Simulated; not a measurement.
# BaNaSbSe₃: ¹²³Sb nuclear quadrupole resonance

Cell: a refined structure from the COD, its atoms then relaxed with PBE in this cell.

Space group P2_1/c (No. 14); a = 6.2910, b = 14.8000, c = 8.0720 Å, β = 105.48°.

| site | Wyckoff | site symmetry | x | y | z |
| --- | --- | --- | --- | --- | --- |
| Na | 4e | 1 | 0.7479 | 0.2855 | 0.0745 |
| Ba | 4e | 1 | 0.1745 | 0.4203 | 0.7799 |
| Sb | 4e | 1 | 0.3772 | 0.4010 | 0.3386 |
| Se13 | 4e | 1 | 0.2601 | 0.2781 | 0.1038 |
| Se17 | 4e | 1 | 0.1958 | 0.6190 | 0.6053 |
| Se21 | 4e | 1 | 0.3016 | 0.5446 | 0.1434 |

One atom of each set is listed.

Computed with an electronic-structure code: DFT, PBE, plane waves and PAW, scalar-relativistic, 420 eV cutoff, Γ-centred 5×2×4 k-points, Fermi–Dirac smearing 0.02 eV.

¹²³Sb: I = 7/2, Q = -692.0 mb (year-2017 value). Static lattice, zero field.

Question: At which frequencies do the ¹²³Sb NQR lines lie?

Answer: For I = 7/2 and η = 0 the lines are |C_Q|/14 times 1, 2 and 3; η shifts the lowest up most.

```
site  atoms  V_zz (10²¹ V/m²)  C_Q (MHz)     η  line frequencies (MHz)
  Sb      4            -19.18        321  0.23        27.0, 44.7, 68.4
```

Question: And for ¹²¹Sb (I = 5/2, Q = -543.0 mb) on Sb?

Answer: C_Q scales with Q to 252 MHz, with lines at 39.9, 74.8 MHz.

Without spin–orbit coupling (the program notes it for Sb) the gradients can shift by some per cent, and by up to a factor of two, as the program warns. With these PAW files V_zz is typically within 2 to 3 % of all-electron values, but misses above 10 % occur on Sb.

Run time: the run behind this (24 atoms in its input) took 2.5 min of wall time on 4 threads of Intel Xeon Platinum 8488C (Sapphire Rapids). The command was `dft run input.yaml --threads 4 --pin off --max-ram 8192MiB --backend cpu --events-out ev --progress --plain --runs-dir out`. The host was shared, and the program was a development build.
